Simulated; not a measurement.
Relaxed-ion elastic tensor of TaC (CsCl type, Pm-3m) in GPa (Voigt order), PBEsol in a plane-wave PAW code; density 15.10 g/cm³, 10.61 Å³ per atom.

```
 609   165   165   0.0   0.0   0.0
 165   609   165   0.0   0.0   0.0
 165   165   609   0.0   0.0   0.0
 0.0   0.0   0.0  -5.1   0.0   0.0
 0.0   0.0   0.0   0.0  -5.1   0.0
 0.0   0.0   0.0   0.0   0.0  -5.1
```

Q: Is the crystal mechanically stable?

A: No: the smallest eigenvalue of C is -5.1 GPa.

A made-up cell: these elements were put on the sites of a structure type; neither database checked (COD, Materials Project) lists it. It is not the phase usual at ambient conditions (space group No. 225). The cell was relaxed with PBEsol under the symmetry of its start. At this level the phase is mechanically unstable. The run is not spin-polarised. As this level gives no gap, shear constants depend on the k-mesh and smearing (Fermi–Dirac, 0.1 eV here). Scalar-relativistic: spin–orbit coupling is off unless named, which matters more the heavier the elements.

Potentials: the earlier of the program's two PAW sets. The files were generated under PBE; for other functionals the program regenerates the frozen cores, and for LDA and PBEsol the local potential too.
